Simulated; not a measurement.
# Run on SmCd (Pm-3m) — collinear moments without spin–orbit coupling

Theory: DFT, PBE, all-electron LAPW, scalar-relativistic.

Command: `dft run input.yaml --threads 3 --pin off --max-ram 6144MiB --backend cpu --events-out ev --progress --plain --runs-dir out`

```yaml
crystal:
  lattice:
    - [3.771, 0.0, 0.0]
    - [0.0, 3.771, 0.0]
    - [0.0, 0.0, 3.771]
  atoms:
    - { symbol: Sm, position: [0.5, 0.5, 0.5], spin: 5.7 }
    - { symbol: Cd, position: [0.0, 0.0, 0.0] }
magnetization:
  spin_polarized: true
kpoints:
  mp_grid: { grid: [7, 7, 7] }
scf:
  occupations: { method: fermi_dirac, width: 0.05 }
  convergence: { dr2_threshold: 1.0e-09 }
hamiltonian:
  xc: pbe
  pseudopotentials: { kind: all_electron, lapw: { basis_error: 0.00025 } }
output:
  eigenvalues: false
checkpoint:
  write: state
  compress: false
  write_every: 100000
```

The program prints:

```
Warning: where this run starts from atoms, the 4f shell of Sm (site 0, from 0) starts with a moment of 5.00 μB, by Hund's first rule and in the place of the 5.70 μB that the deck gives it, the electrons of either spin spread evenly over its orbitals. The first iterations hold it so, then one of them chooses the order of the orbitals in the run's own bands; that SCF has its whole band count from th …
settings of this run that can trade accuracy for cost: output.eigenvalues: false. Do not mix this run's numbers with those of runs without the same settings; the input reference describes each key
LAPW: plane waves up to 7.537 Å⁻¹, error target 2.5e-4 eV per atom; small_component_spin mean_spin; Cd in spheres of 1.605 Å, 20 of its electrons in bands, Dirac shells []; Sm in spheres of 1.661 Å, 32 of its electrons in bands, Dirac shells [] (how accurate: hamiltonian.pseudopotentials.lapw.basis_error, Limitations)
Engine: dft
Pseudopotentials: kind: all_electron
Pseudopotential: Sm, LAPW, valence charge 32, lapw/all_electron/scalar/gaussian/Sm, Koelling and Harmon's equation, gaussian nucleus
Pseudopotential: Cd, LAPW, valence charge 20, lapw/all_electron/scalar/gaussian/Cd, Koelling and Harmon's equation, gaussian nucleus
Functional definition: PBE
  parameter kappa = 0.804
  parameter beta = 0.06672455060314922
  exchange = pbe_x(kappa = kappa, mu = beta*pi^2/3)
  correlation = pbe_c(beta = beta)
Crystal: 2 atoms, lattice volume = 53.625 Å³
Basis set: ecut = 216.44514885145406 eV, 389 PW (Γ), exchange–correlation at level 2
Bands: 35, of which v1, the nominal top of the filled ones, is band 26 counted from 1 (25 counted from 0)
Symmetry: 48 space group operations
Space group: Pm-3m (ITA 221), of the structure as read, at distance tolerance 3.8e-5 Å
Magnetic group: BNS 221.92 (UNI 1594), of the structure as read, at distance tolerance 3.8e-5 Å
k-points: 20 of 343
Non-local potential: Sm, projectors of the file, none
Non-local potential: Cd, projectors of the file, none
Initial density: superposition of atomic densities (chi_scale 0.1, normalization cell, long waves kept (reshape's long-wave potential 0.00 eV rms))
Initial wavefunctions: plane waves of lowest kinetic energy (no species holds an atomic orbital)
Functional: x = pbe(κ = 0.804, μ = 0.2195149727645171), c = pbe(β = 0.06672455060314922)
iter 1 solved again at ethr=5.04e-3 eV; its pass at ethr=1.00e-1 eV (dr2=2.62e0 eV) is discarded
SCF iter   1: F=—  HF=-435970.024386 eV  |F-HF|=—  |Δ(HF+E_count)|=         —  Δρ=1.19e-2 (↑1.19e-2 ↓8.35e-3)  dr2=1.43e-1  dr2_m=3.41e-2  M=5.656 μB ∫|m|=5.657 μB  β_m=0.30  ethr=5.04e-3  ⟨swp⟩=2.0  Hψ=8522  notcnv=0
preconditioner: auto → Kerker (q_TF=auto, 2.714 Å⁻¹)  [metal: Δε(μ)=0.024 eV  Ē_g=10.106 eV  σ=0.050 eV  W_gap=0.12  n_scr=18 (ndim 8)  ℏωp=25.9 eV  f_vac=0.000  D(μ)=1.87/eV (n_scr^D=18)]
spin=Collinear: Kerker preconditioning applied to the charge; magnetization (m = ρ↑ − ρ↓) channel mixes plain (no charge-response kernel on spin).
SCF iter   2: F=—  HF=-435967.925943 eV  |F-HF|=—  |Δ(HF+E_count)|=    2.10e0  Δρ=7.17e-3 (↑7.17e-3 ↓6.07e-3)  dr2=3.02e-2  dr2_m=1.68e-2  M=5.656 μB ∫|m|=5.659 μB  β_m=0.44  ethr=2.76e-4  ⟨swp⟩=2.0  Hψ=4441  notcnv=0
SCF iter   3: F=—  HF=-435966.721517 eV  |F-HF|=—  |Δ(HF+E_count)|=    1.20e0  Δρ=3.74e-3 (↑3.74e-3 ↓3.12e-3)  dr2=1.02e-2  dr2_m=4.06e-3  M=5.692 μB ∫|m|=5.699 μB  β_m=0.58  ethr=5.81e-5  ⟨swp⟩=2.4  Hψ=4446  notcnv=0
SCF iter   4: F=—  HF=-435965.512152 eV  |F-HF|=—  |Δ(HF+E_count)|=    1.21e0  Δρ=1.82e-3 (↑1.82e-3 ↓5.81e-4)  dr2=2.94e-3  dr2_m=3.37e-4  M=5.784 μB ∫|m|=5.793 μB  β_m=0.79  ethr=1.96e-5  ⟨swp⟩=3.0  Hψ=4628  notcnv=0
SCF iter   5: F=—  HF=-435964.606198 eV  |F-HF|=—  |Δ(HF+E_count)|=         —  Δρ=9.63e-4 (↑9.63e-4 ↓5.31e-4)  dr2=1.16e-3  dr2_m=9.30e-5  M=5.833 μB ∫|m|=5.841 μB  β_m=0.79  ethr=5.66e-6  ⟨swp⟩=3.0  Hψ=4578  notcnv=0
Mixer restart at iter 5: flushing history
iteration 5: the lowest order of the open f orbitals that was found in this iteration's bands is taken; no other order was found there
SCF iter   6: F=—  HF=-435964.800908 eV  |F-HF|=—  |Δ(HF+E_count)|=         —  Δρ=2.25e-2 (↑2.25e-2 ↓8.66e-3)  dr2=5.58e-1  dr2_m=8.65e-2  M=6.759 μB ∫|m|=6.759 μB  β_m=0.79  ethr=2.22e-6  ⟨swp⟩=2.9  Hψ=4276  notcnv=0
Mixer restart at iter 6: flushing history
SCF iter   7: F=—  HF=-435951.487915 eV  |F-HF|=—  |Δ(HF+E_count)|=         —  Δρ=5.14e-2 (↑5.14e-2 ↓2.94e-2)  dr2=7.48e-1  dr2_m=7.75e-1  M=4.305 μB ∫|m|=4.306 μB  β_m=0.79  ethr=2.22e-6  ⟨swp⟩=4.8  Hψ=5831  notcnv=0
Mixer restart at iter 7: flushing history
SCF iter   8: F=—  HF=-435986.862845 eV  |F-HF|=—  |Δ(HF+E_count)|=    3.54e1  Δρ=6.76e-2 (↑6.76e-2 ↓2.79e-2)  dr2=3.47e0  dr2_m=9.77e-1  M=7.555 μB ∫|m|=7.561 μB  β_m=0.40  ethr=2.22e-6  ⟨swp⟩=4.1  Hψ=5756  notcnv=0
SCF iter   9: F=—  HF=-435966.235934 eV  |F-HF|=—  |Δ(HF+E_count)|=    2.06e1  Δρ=2.25e-2 (↑2.25e-2 ↓1.29e-2)  dr2=1.66e-1  dr2_m=1.49e-1  M=6.466 μB ∫|m|=6.468 μB  β_m=0.45  ethr=2.22e-6  ⟨swp⟩=4.0  Hψ=5522  notcnv=0
SCF iter  10: F=—  HF=-435964.480243 eV  |F-HF|=—  |Δ(HF+E_count)|=    1.76e0  Δρ=7.42e-3 (↑7.25e-3 ↓7.42e-3)  dr2=8.67e-4  dr2_m=2.62e-2  M=6.183 μB ∫|m|=6.185 μB  β_m=0.72  ethr=2.22e-6  ⟨swp⟩=3.9  Hψ=5256  notcnv=0
SCF iter  11: F=—  HF=-435964.470520 eV  |F-HF|=—  |Δ(HF+E_count)|=   9.72e-3  Δρ=4.84e-3 (↑4.02e-3 ↓4.84e-3)  dr2=2.05e-3  dr2_m=9.45e-3  M=6.138 μB ∫|m|=6.141 μB  β_m=0.86  ethr=1.67e-6  ⟨swp⟩=2.5  Hψ=4297  notcnv=0
SCF iter  12: F=—  HF=-435964.483339 eV  |F-HF|=—  |Δ(HF+E_count)|=   1.28e-2  Δρ=1.68e-3 (↑4.28e-4 ↓1.68e-3)  dr2=2.49e-3  dr2_m=4.78e-4  M=6.041 μB ∫|m|=6.045 μB  β_m=0.79  ethr=1.67e-6  ⟨swp⟩=3.0  Hψ=4537  notcnv=0
SCF iter  13: F=—  HF=-435964.496689 eV  |F-HF|=—  |Δ(HF+E_count)|=         —  Δρ=1.03e-3 (↑9.30e-4 ↓1.03e-3)  dr2=4.49e-3  dr2_m=1.12e-4  M=5.982 μB ∫|m|=5.986 μB  β_m=0.86  ethr=1.67e-6  ⟨swp⟩=3.0  Hψ=4483  notcnv=0
the basis was enlarged: its passes take 7.3 MiB over the memory plan, 3 of 3 planned eigensolver slots
SCF iter  14: F=—  HF=-435964.504300 eV  |F-HF|=—  |Δ(HF+E_count)|=   7.61e-3  Δρ=1.47e-3 (↑1.47e-3 ↓8.04e-4)  dr2=1.77e-3  dr2_m=5.50e-4  M=5.915 μB ∫|m|=5.920 μB  β_m=0.93  ethr=1.67e-6  ⟨swp⟩=3.0  Hψ=4404  notcnv=0  recentre
SCF iter  15: F=—  HF=-435964.502321 eV  |F-HF|=—  |Δ(HF+E_count)|=   1.98e-3  Δρ=6.80e-4 (↑5.10e-4 ↓6.80e-4)  dr2=1.82e-3  dr2_m=3.10e-5  M=5.938 μB ∫|m|=5.942 μB  β_m=0.69  ethr=1.67e-6  ⟨swp⟩=2.5  Hψ=4234  notcnv=0
SCF iter  16: F=—  HF=-435964.504791 eV  |F-HF|=—  |Δ(HF+E_count)|=   2.47e-3  Δρ=1.90e-4 (↑1.11e-4 ↓1.90e-4)  dr2=1.42e-4  dr2_m=1.40e-6  M=5.894 μB ∫|m|=5.899 μB  β_m=0.84  ethr=1.67e-6  ⟨swp⟩=3.0  Hψ=4288  notcnv=0
iter 17 solved again at ethr=1.05e-8 eV; its pass at ethr=2.74e-7 eV (dr2=5.45e-6 eV) is discarded
SCF iter  17: F=—  HF=-435964.504722 eV  |F-HF|=—  |Δ(HF+E_count)|=   6.86e-5  Δρ=6.27e-5 (↑4.81e-5 ↓6.27e-5)  dr2=5.44e-6  dr2_m=1.03e-6  M=5.889 μB ∫|m|=5.895 μB  β_m=0.92  ethr=1.05e-8  ⟨swp⟩=2.0  Hψ=6888  notcnv=0
SCF iter  18: F=—  HF=-435964.504710 eV  |F-HF|=—  |Δ(HF+E_count)|=   1.26e-5  Δρ=4.66e-5 (↑4.66e-5 ↓3.64e-5)  dr2=4.49e-7  dr2_m=7.33e-7  M=5.889 μB ∫|m|=5.895 μB  β_m=0.96  ethr=1.05e-8  ⟨swp⟩=2.5  Hψ=4277  notcnv=0
SCF iter  19: F=—  HF=-435964.504749 eV  |F-HF|=—  |Δ(HF+E_count)|=   3.91e-5  Δρ=3.56e-5 (↑3.56e-5 ↓1.73e-5)  dr2=1.04e-6  dr2_m=2.63e-7  M=5.892 μB ∫|m|=5.897 μB  β_m=0.96  ethr=8.64e-10  ⟨swp⟩=3.0  Hψ=4386  notcnv=0
SCF iter  20: F=—  HF=-435964.504760 eV  |F-HF|=—  |Δ(HF+E_count)|=   1.15e-5  Δρ=2.38e-5 (↑2.38e-5 ↓1.14e-5)  dr2=5.10e-7  dr2_m=1.15e-7  M=5.893 μB ∫|m|=5.898 μB  β_m=0.98  ethr=8.64e-10  ⟨swp⟩=2.6  Hψ=4313  notcnv=0
SCF iter  21: F=—  HF=-435964.504777 eV  |F-HF|=—  |Δ(HF+E_count)|=   1.67e-5  Δρ=3.41e-6 (↑3.41e-6 ↓1.67e-6)  dr2=1.17e-8  dr2_m=1.52e-9  M=5.895 μB ∫|m|=5.900 μB  β_m=0.99  ethr=8.64e-10  ⟨swp⟩=3.0  Hψ=4387  notcnv=0
SCF iter  22: F=—  HF=-435964.504777 eV  |F-HF|=—  |Δ(HF+E_count)|=   1.21e-7  Δρ=1.76e-6 (↑1.76e-6 ↓8.66e-7)  dr2=3.77e-9  dr2_m=3.33e-10  M=5.895 μB ∫|m|=5.900 μB  β_m=1.00  ethr=2.24e-11  ⟨swp⟩=3.0  Hψ=4350  notcnv=0
SCF iter  23: F=—  HF=-435964.504777 eV  |F-HF|=—  |Δ(HF+E_count)|=   5.35e-8  Δρ=4.43e-7 (↑4.43e-7 ↓4.43e-7)  dr2=6.62e-10  dr2_m=8.93e-12  M=5.895 μB ∫|m|=5.900 μB  β_m=0.98  ethr=7.25e-12  ⟨swp⟩=3.0  Hψ=4340  notcnv=0
SCF iter  24: F=—  HF=-435964.504777 eV  |F-HF|=—  |Δ(HF+E_count)|=  4.07e-10  Δρ=1.58e-7 (↑1.09e-7 ↓1.58e-7)  dr2=3.84e-11  dr2_m=3.56e-12  M=5.895 μB ∫|m|=5.900 μB  β_m=0.99  ethr=5.47e-12 (applied; sched 1.27e-12)  ⟨swp⟩=2.0  Hψ=4116  notcnv=0
SCF iter  25: F=—  HF=-435964.504777 eV  |F-HF|=—  |Δ(HF+E_count)|=  2.91e-10  Δρ=3.10e-8 (↑3.10e-8 ↓2.89e-8)  dr2=2.15e-12  dr2_m=1.03e-13  M=5.895 μB ∫|m|=5.900 μB  β_m=1.00  ethr=5.47e-12 (applied; sched 1.00e-12)  ⟨swp⟩=2.0  Hψ=4116  notcnv=0
SCF iter  26: F=-435964.504777 eV  HF=-435964.504777 eV  |F-HF|=5.82e-11  |Δ(HF+E_count)|=  1.75e-10  Δρ=2.99e-8 (↑2.99e-8 ↓1.27e-8)  dr2=7.56e-13  dr2_m=1.37e-13  M=5.895 μB ∫|m|=5.900 μB  ethr=5.47e-12 (applied; sched 1.00e-12)  ⟨swp⟩=2.0  Hψ=4116  notcnv=0
SCF 1 converged in 26 iterations: F = -435964.504777 eV  dr2 = 7.56e-13
SCF converged after 26 iterations
Magnetization: 5.8948 μB (28.9474 up, 23.0526 down)
Absolute magnetization: 5.9000 μB (∫|ρ↑−ρ↓|)
Spin contamination: 0.0497 ħ² per cell (⟨S²⟩ above its minimum at these occupations)
Per-site moments (μB) at R_I (Å): [(5.739772235181995, 1.6606097649412375), (0.038527210471684725, 1.6051719840659397)]
Free energy (F): -435964.504777 eV
Harris-Foulkes:  -435964.504777 eV  (|F-HF|=5.82e-11)
Internal energy: -435964.431177 eV  (E = F + TS)
E sigma→0 (E₀):  -435964.467977 eV
Entropy (-TS):   -0.073600 eV (-36.800 meV/atom)
Fermi energy:    15.217881 eV
--- Per-component energies (eV) ---
  E_band       = -2790.050076
  E_kinetic    = 466265.279901
  E_xc         = -10643.513431
  E_electrostatic = -891586.197648  (all electrons and nuclei)
  E_smearing   = -0.073600  (= −TS)
  E_closure    = 0.000000  (closes the sum)
  E_atoms      = -435954.731103  (free atoms, spherical and without spin; not in F)
  Σ components = -435964.504777   (vs F -435964.504777, Δ=0.00e0)
  Basis errors (estimates in eV, not in F): energy 7.0e-5 per atom: plane waves 5.6e-5 (2.9e-5 summed), levels above the bands 7.2e-39, relativity 8.7e-8, radial functions 1.3e-5, core shells 1.4e-7; eigenvalues (radial functions only) 4.1e-7; not estimated: angular momenta, meshes, grids; target (lapw.basis_error) 2.5e-4; muffin-tin radii Cd 1.605 Å, Sm 1.661 Å
settings of this run that can trade accuracy for cost: output.eigenvalues: false. Do not mix this run's numbers with those of runs without the same settings; the input reference describes each key
```

Site moments (μB): Sm1 5.74, Cd2 0.04. Cell moment 5.89 μB.

The magnetic group in the log treats spin as a scalar label, without spin–orbit coupling.

Without U a semilocal functional puts the f levels too near the Fermi level, which can change moments and the order of magnetic states; site and cell moments are spin moments. With open f shells a run can end in a state that isn't the lowest. The state reached may lie above the lowest one, so it isn't offered as the ground state. The magnetic state is the one that this cell and start allow. It needn't be the compound's measured order, which may need a larger cell or be absent.

It took 16 s on 3 threads of Arm Neoverse V2, on a shared host, peak memory 0.53 GiB.
